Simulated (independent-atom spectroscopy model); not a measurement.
Simulated ion backscattering from a thin film (Rutherford cross sections with L'Ecuyer screening, mean atomic weights, no energy loss or resonances); ideal resolution, and atoms about as light as the ion give no peak. Conditions: 0.2 MeV ¹H ions, scattering angle 170°.

Q: Which composition gives this spectrum?

```
energy (keV)  relative intensity
       192.7                68.9
       194.3               100.0
```

In this model the signal per atom, relative to the largest, is 0.689 for the peak at 192.7, 1.00 for the peak at 194.3.

A. LaAg₂
B. LaAg
C. LaAg₃
D. La₂Ag

A: B. Assignments: 192.7 Ag, 194.3 La. Intensity over signal per atom gives Ag 68.9/0.689 ≈ 100, La 100.0/1.00 ≈ 100, in the ratio 1 : 1.
